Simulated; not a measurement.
Input file for the program:

Input:
```yaml
crystal:
  lattice:
    - [3.8977700883, 0.0, 0.0]
    - [0.0, 3.8977700883, 0.0]
    - [0.0, 0.0, 3.5316434139]
  atoms:
    - { symbol: Ca, position: [0.5, 0.5, 0.5] }
    - { symbol: Ti, position: [0.0, 0.0, 0.0] }
    - { symbol: O, position: [0.5, 0.0, 0.0] }
    - { symbol: O, position: [0.0, 0.5, 0.0] }
    - { symbol: H, position: [0.0, 0.0, 0.5] }
kpoints:
  mp_grid: { grid: [11, 11, 12] }
hamiltonian:
  xc: pbesol
  pseudopotentials: { paw: { folder: ./paw }, kind: paw }
scf:
  occupations: { method: fermi_dirac, width: 0.1 }
phonons:
  method: dfpt
  response_accuracy: low
  eigenvectors: true
  rigid_motions: translations
```

Output (shortened):

```
Pseudopotential: Ca, paw, valence charge 10
Pseudopotential: Ti, paw, valence charge 12
Pseudopotential: O, paw, valence charge 6
Pseudopotential: H, paw, valence charge 1
Functional definition: PBEsol
Crystal: 5 atoms, lattice volume = 53.655 Å³
Basis set: ecut = 420 eV, 1059 PW (Γ), exchange–correlation on 54×54×48 points (8 copies of the dense FFT grid, shifted against one another)
Bands: 23, of which v1, the nominal top of the filled ones, is band 18 counted from 1 (17 counted from 0)
Symmetry: 16 space group operations
k-points: 252 of 1452 (irreducible under 8 space group operations)
SCF iter   1: F=—  HF=-5412.786388 eV  |F-HF|=—  |Δ(HF+E_count)|=         —  Δρ=1.10e-1  dr2=6.23e0  ethr=3.10e-3  ⟨swp⟩=5.9  Hψ=27902  notcnv=0
preconditioner: auto → Kerker (q_TF=auto, 2.541 Å⁻¹)
SCF iter   2: F=—  HF=-5411.640742 eV  |F-HF|=—  |Δ(HF+E_count)|=    1.15e0  Δρ=4.16e-2  dr2=1.17e0  ethr=3.10e-3  ⟨swp⟩=2.8  Hψ=12273  notcnv=0
SCF iter   3: F=—  HF=-5411.388929 eV  |F-HF|=—  |Δ(HF+E_count)|=   2.52e-1  Δρ=1.37e-2  dr2=1.57e-1  ethr=3.10e-3  ⟨swp⟩=2.3  Hψ=9389  notcnv=0
SCF iter   4: F=—  HF=-5411.351024 eV  |F-HF|=—  |Δ(HF+E_count)|=   3.79e-2  Δρ=3.55e-3  dr2=9.63e-3  ethr=4.50e-4  ⟨swp⟩=2.3  Hψ=9882  notcnv=0
SCF iter   5: F=—  HF=-5411.350724 eV  |F-HF|=—  |Δ(HF+E_count)|=   3.00e-4  Δρ=1.05e-3  dr2=9.58e-4  ethr=2.75e-5  ⟨swp⟩=2.0  Hψ=7964  notcnv=0
SCF iter   6: F=—  HF=-5411.350581 eV  |F-HF|=—  |Δ(HF+E_count)|=   1.42e-4  Δρ=3.46e-4  dr2=1.28e-4  ethr=2.74e-6  ⟨swp⟩=2.6  Hψ=9463  notcnv=0
SCF iter   7: F=—  HF=-5411.350558 eV  |F-HF|=—  |Δ(HF+E_count)|=   2.30e-5  Δρ=1.02e-4  dr2=8.53e-6  ethr=3.64e-7  ⟨swp⟩=2.2  Hψ=8028  notcnv=0
SCF iter   8: F=—  HF=-5411.350560 eV  |F-HF|=—  |Δ(HF+E_count)|=   2.05e-6  Δρ=2.71e-5  dr2=5.01e-7  ethr=2.44e-8  ⟨swp⟩=2.3  Hψ=8960  notcnv=0
SCF iter  13: F=-5411.350559 eV  HF=-5411.350559 eV  |F-HF|=0.00e0  |Δ(HF+E_count)|=  9.09e-13  Δρ=4.03e-8  dr2=6.83e-13  ethr=1.00e-12  ⟨swp⟩=5.1  Hψ=21031  notcnv=0
SCF 1 converged in 13 iterations: F = -5411.350559 eV  dr2 = 6.83e-13
DFPT response loops at Γ: preconditioner auto → Kerker (q_TF=auto, 2.541 Å⁻¹) (partly filled bands, converged f_vac=0.000) …
SCF converged after 13 iterations
Free energy (F): -5411.350559 eV
Harris-Foulkes:  -5411.350559 eV  (|F-HF|=0.00e0)
Internal energy: -5411.293499 eV  (E = F + TS)
E sigma→0 (E₀):  -5411.322029 eV
Entropy (-TS):   -0.057060 eV (-11.412 meV/atom)
Fermi energy:    11.901052 eV
--- Per-component energies (eV) ---
  E_band       = -279.895716
  E_kinetic    = 887.768892
  E_local      = -2236.833726  (includes V_loc(G=0)·N_el)
  E_nonlocal   = 257.948234
  E_hartree    = 821.276617
  E_xc         = -394.845254
  E_vxc        = -499.712395  (∫ρ·V_xc dr)
  E_paw        = -2174.433240  (= ΣΔE_a)
  E_vpaw       = -331.620411  (= ΣTr[D̂ρ^β])
  E_aug_tail   = 0.000462  (compensation charges beyond the density's cutoff)
  E_ewald      = -2572.504238
  E_core_change = 0.328755  (= ΣΔE_core)
  E_smearing   = -0.057060  (= −TS)
  E_closure    = 0.000000  (closes the sum)
  Σ components = -5411.350559   (vs F -5411.350559, Δ=0.00e0)
  [band-id]    e_kinetic+e_local+e_nonlocal+2·e_hartree+e_vxc+e_vpaw+e_augmentation_tail = -279.895711   (vs E_band -279.895716, Δ=5.19e-6)
--- Band table (eV; the first three rows and the last of 252) ---
  k-point 0: bands = ["-45.6622", "-29.7433", "-22.1956", "-22.1956", "-21.9511", "-10.8219", "-10.8219", "-10.7706", "-8.3380", "-7.5972", "4.8275", "6.2477", "6.2477", "6.9045", "7.7034", "8.1567", "8.1567", "11.5207", "12.0660", "12.0660", "13.4539", "14.1382", "14.5796"]
  k-point 1: bands = ["-45.6618", "-29.7419", "-22.1952", "-22.1952", "-21.9576", "-10.8197", "-10.8197", "-10.8112", "-8.2939", "-7.5911", "4.8039", "6.2270", "6.2270", "6.9852", "7.6075", "8.1484", "8.1484", "11.5462", "12.0082", "12.0082", "13.5795", "14.2549", "14.6017"]
  k-point 2: bands = ["-45.6608", "-29.7382", "-22.1941", "-22.1941", "-21.9751", "-10.9159", "-10.8138", "-10.8138", "-8.1794", "-7.5744", "4.7173", "6.1690", "6.1690", "7.2602", "7.3616", "8.1296", "8.1296", "11.6182", "11.8533", "11.8533", "13.9354", "14.4517", "14.7684"]
  k-point 251: bands = ["-45.6541", "-29.7109", "-22.2768", "-22.2767", "-22.0395", "-11.0014", "-10.8839", "-10.8838", "-7.1618", "-7.1527", "4.6352", "4.7591", "5.0573", "5.6810", "5.7394", "7.1502", "8.6377", "13.2314", "13.4188", "13.4377", "14.3880", "15.1114", "15.1239"]
--- Phonons (Γ-DFPT): 9 representative perturbations + reference, on 252 of 1452 k-points (Σ response iterations 27) ---
  ASR residual: 1.939e-3 → 0.000e0 eV/Å²; symmetrization residual: 1.332e-5 eV/Å²
  ASR residual per site (eV/Å²): 5.26e-5 1.94e-3 8.90e-5 8.90e-5 1.37e-5
  Γ frequencies (cm⁻¹): 0.00 0.00 0.00 114.12 129.48 129.48 267.44 272.84 272.84 366.90 366.90 420.33 612.41 612.41 1941.40
  non-analytic LO–TO correction: not included (Born effective charges unavailable; polar crystals: no LO–TO splitting at Γ)
```

Cost: about 5 core-minutes (a rough figure) on shared cores.

Space group P4/mmm. The start of the workflow was typed in or built on a structure type; neither database checked (COD, Materials Project) lists it. Whether it is the stable phase at ambient conditions was not checked. The cell was relaxed with PBEsol under the symmetry of its start; its stability against distortions is not shown here. No spin polarisation was allowed. Without spin polarisation and U, an open-shell compound can come out a false metal. As this level gives no gap, phonon frequencies hold no LO–TO term and depend on the k-mesh and smearing (Fermi–Dirac, 0.1 eV here).

Potentials: the earlier of the program's two PAW sets. The files were generated under PBE; for other functionals the program regenerates the frozen cores, and for LDA and PBEsol the local potential too.

The program is a plane-wave DFT code.
